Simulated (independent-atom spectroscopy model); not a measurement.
Simulated ion backscattering from a thin film (Rutherford cross sections with L'Ecuyer screening, mean atomic weights, no energy loss or resonances); ideal resolution, and atoms about as light as the ion give no peak. Conditions: 1.5 MeV ⁴He ions, scattering angle 165°.

Task: Every element of the compound shows at least one peak. Which elements are present, and in what ratio?

```
energy (keV)  relative intensity
        1171                18.2
        1197                48.5
        1229               100.0
```

In this model the signal per atom, relative to the largest, is 0.727 for the peak at 1171, 0.831 for the peak at 1197, 1.00 for the peak at 1229.

Result: Ga₇Cu₃Se₁₂. Assignments: 1171 Cu, 1197 Ga, 1229 Se. Intensity over signal per atom gives Cu 18.2/0.727 ≈ 25, Ga 48.5/0.831 ≈ 58, Se 100.0/1.00 ≈ 100, in the ratio 3 : 7 : 12.
